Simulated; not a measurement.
The guess for LuScO3 was made by a generator: random cell by space group and Wyckoff sites (P4/mmm, No. 123). The dimensions are guesses.

Space group P4/mmm (No. 123). a = 3.631 Å, b = 3.631 Å, c = 6.482 Å, α = 90.00°, β = 90.00°, γ = 90.00°
| atom | site | symmetry | x | y | z |
| --- | --- | --- | --- | --- | --- |
| Lu | 1c | 4/mmm | 0.5000 | 0.5000 | 0.0000 |
| Sc | 1a | 4/mmm | 0.0000 | 0.0000 | 0.0000 |
| O | 1d | 4/mmm | 0.5000 | 0.5000 | 0.5000 |
| O | 2g | 4mm | 0.0000 | 0.0000 | 0.6904 |

All numbers below come from DFT PBE, scalar-relativistic, plane waves, PAW. Cutoff 420 eV, Gaussian smearing, Γ-centred meshes. Cell and atoms relax first on a coarse mesh and then on a finer one. In between, the cell is made exact in the group found at 0.06 Å. In metals the finer mesh still leaves noise of several meV/atom or more. The steps can't lower the symmetry of their start.

A guess keeps its type if space group and coordination stay and the shape of the cell changes little (axis ratios within about 15 %, angles within 6°); the volume may change.

Q: Will the relaxed cell still be of the starting type?

A: It doesn't keep its type. The symmetry stays P4/mmm (No. 123). The volume per atom grows by 51.4 %, from 17.1 to 25.9 Å³. The shortest distance goes from 2.01 Å (Sc–O) to 1.27 Å (O–O). The end holds O–O pairs (shortest 1.27 Å, as in superoxide). The ratio c/a of the conventional cell changes by a factor of 0.52. Counting neighbours within 15 % of an atom's shortest distance, the start has Lu 4, O 1/10, Sc 2 and the end Lu 2, O 1/2, Sc 2. In detail, at the end Lu is surrounded by 2 O at 2.40 Å and 4 Sc at 3.67 Å; Sc has 2 O at 1.76 Å, 2 O at 3.03 Å and 4 Lu at 3.67 Å; around O on a site of symmetry 4/mmm lie 2 Lu at 2.40 Å; 1 more site not described.

```cif
data_structure
_symmetry_space_group_name_H-M 'P4/mmm'
_symmetry_Int_Tables_number 123
_cell_length_a 5.1946
_cell_length_b 5.1946
_cell_length_c 4.7968
_cell_angle_alpha 90.000
_cell_angle_beta 90.000
_cell_angle_gamma 90.000
_cell_volume 129.44
loop_
_atom_site_label
_atom_site_type_symbol
_atom_site_symmetry_multiplicity
_atom_site_Wyckoff_symbol
_atom_site_fract_x
_atom_site_fract_y
_atom_site_fract_z
_atom_site_occupancy
Lu1 Lu 1 c 0.50000 0.50000 0.00000 1
Sc1 Sc 1 a 0.00000 0.00000 0.00000 1
O1 O 1 d 0.50000 0.50000 0.50000 1
O2 O 2 g 0.00000 0.00000 0.63268 1
```

The last run used an 8×8×8 mesh for its 5-atom cell and Gaussian smearing of 0.10 eV. A structure relaxed within its symmetry needn't be a true minimum. Another cell of LuScO3 relaxed alike, in Cc, lies 2.63 eV/atom lower, so this cell isn't the stable form at this level.

In counts of neighbours, a slash parts the counts of unlike sites.

Wall time of the runs, where recorded: PBE single point (2 runs, 5 atoms), 7.2 to 32 s each; PBE cell relaxation (3 runs, 5 to 10 atoms), 3.4 to 11 min each. They ran on one thread of Arm Neoverse V1. Launch command: `dft run input.yaml --threads 1 --pin off --max-ram 2560MiB --backend cpu --events-out ev --progress --plain --runs-dir out`. This isn't a like-for-like benchmark. The hosts were shared, so the times are rough. The program was a development build.
